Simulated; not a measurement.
A starting guess for K:

```xyz
1
Lattice="-2.6150 2.6150 2.6150 2.6150 -2.6150 2.6150 2.6150 2.6150 -2.6150" Properties=species:S:1:pos:R:3 pbc="T T T"
K      0.0000     0.0000     0.0000
```

### Question
What pressure does r²SCAN+D4 (plane waves, PAW) find here?

### Answer
0.2 GPa.

### Question
Cell and atoms are relaxed under the start's symmetry. What changes?

### Answer
The volume grows by 5.1 % and the energy changes by -2 meV/atom; space group Im-3m. Structure at the end of this first relaxation, on a coarse k-mesh:
```xyz
1
Lattice="-2.6588 2.6588 2.6588 2.6588 -2.6588 2.6588 2.6588 2.6588 -2.6588" Properties=species:S:1:pos:R:3 pbc="T T T"
K      0.0000     0.0000     0.0000
```

Symmetry was held in the r²SCAN+D4 relaxation. The pairwise dispersion correction was not fitted to metals.

Potentials: the later of the program's two PAW sets.
